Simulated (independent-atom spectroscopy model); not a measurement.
Ion backscattering of Ta₂Ni

Material: Ta₂Ni, density 14.84 g/cm³ (from a cell in the Crystallography Open Database). Calculated for a thin film: kinematic factor at the mean atomic weight, Rutherford cross section in the laboratory frame with L'Ecuyer screening, area = atoms × cross section. Energy loss, isotope splitting and nuclear resonances are left out, resolution is ideal, and atoms about as light as the ion give no peak.

Conditions: 0.2 MeV ¹H ions, scattering angle 165°.

```tsv
energy (keV)	assignment	relative intensity	kinematic factor	cross section (b/sr)
186.9	Ni	7.8	0.9347	25.7
195.7	Ta	100.0	0.9784	165
```
